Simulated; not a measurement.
An ordered 4-atom cell of SiC3 on the diamond lattice (P-4m2), relaxed with r2SCAN, was run in a PAW code under altered settings. All numbers are computed, without spin polarisation but where a row says otherwise.

```
C Si
1.0
     2.79640    0.00000    0.00000
     0.00000    2.79640    0.00000
     0.00000    0.00000    4.09004
C Si
3 1
Direct
  0.50000 0.00000 0.78627
  0.50000 0.50000 0.00000
  0.00000 0.50000 0.21373
  0.00000 0.00000 0.50000
```

The base run's other keys:
```yaml
kpoints:
  mp_grid: { grid: [4, 4, 4] }
hamiltonian:
  xc: hse06
scf:
  occupations: { method: fixed }
  n_extra_bands: 5
```

It takes 14 iterations with 649 plane waves at 420 eV and 18 k points, and leaves a mean stress of -2.90 GPa. The gap over this mesh is 2.614 eV.

Outcomes, with energy and stress as changes against the base:
```csv
setting,outcome,ΔF (meV/atom),Δ mean stress (GPa),gap on the mesh (eV),iterations
"PBE hybrid, exx coeff 0.1, omega 0.2078 1/Å",converged,–,+3.9,2.016,13
"kpoints.mp_grid.grid: [1, 1, 8]",converged,+4026,+55.5,3.251,17
```
A dash marks a value that wasn't obtained or can't be compared. Stress is positive in compression.

- PBE hybrid, exx coeff 0.1, omega 0.2078 1/Å. That is 10 % exact exchange, screened with ω = 0.2078 1/Å, against HSE06's 25 % screened at 0.208 1/Å. The mean stress moves by +3.9 GPa and the gap on the mesh by -0.598 eV (to 2.016). Totals of different functionals aren't comparable.
- kpoints.mp_grid.grid: [1, 1, 8]. The free energy moves by +4026 meV an atom, the mean stress by +55.5 GPa and the gap on the mesh by +0.638 eV (to 3.251). The mesh is too coarse.

The program warns that its thresholds are loose for a hybrid's stress.

The meshes of the hybrids are coarse, so their gaps aren't converged to the digits shown.

Time and hardware: 3 timed runs behind this (inputs of 4 atoms) took 1.7 to 4.6 s of wall time each, on 4 threads (processor not recorded). Of these: HSE06 single point, 4.6 s. Launch command: `dft run input.yaml --threads 4 --pin off --max-ram 3686MiB --backend cpu --events-out ev --progress --plain --runs-dir out`. The program was a development build.
